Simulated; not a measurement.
An input:

Input:
```yaml
crystal:
  lattice:
    - [3.5947160155, 0.0, 0.0]
    - [-1.7973580077, 3.1131153888, 0.0]
    - [0.0, 0.0, 5.7599773558]
  atoms:
    - { symbol: Tb, position: [0.3333333333, 0.6666666667, 0.75], spin: 5.95 }
    - { symbol: Tb, position: [0.6666666667, 0.3333333333, 0.25], spin: 5.95 }
kpoints:
  mp_grid: { grid: [13, 13, 7] }
basis: { xc_grid: 2 }
hamiltonian:
  xc: pbe
  pseudopotentials: { kind: paw }
magnetization: { spin_polarized: true }
scf:
  occupations: { method: gaussian, width: 0.1 }
relax:
  f_tol: 0.002
  max_steps: 60
  cell: { stress_tol: 0.008 }
output: { eigenvalues: true, populations: true }
```

### Question
How many symmetry operations and irreducible k-points will the run report?

### Answer
24 operations, 84 of 1183 k-points.

### Question
With a cutoff of 420 eV, how many plane waves at Γ?

### Answer
1243.

It took roughly 2.5 core-minutes on shared server cores.

Space group P6_3/mmc (hcp (Mg type)). Symmetry was held in the PBE relaxation. The runs shown start from the moments given; the last run of the workflow is ferromagnetic, the only order run, not a proven ground state. Textbook magnetic order: helical, then ferromagnetic on cooling. Caveat: open 4f shells can settle in a state that is not the lowest. No Hubbard U is applied. Scalar-relativistic: spin–orbit coupling is off unless named, which matters more the heavier the elements.

Potentials: the later of the program's two PAW sets.

The program is a plane-wave DFT code.
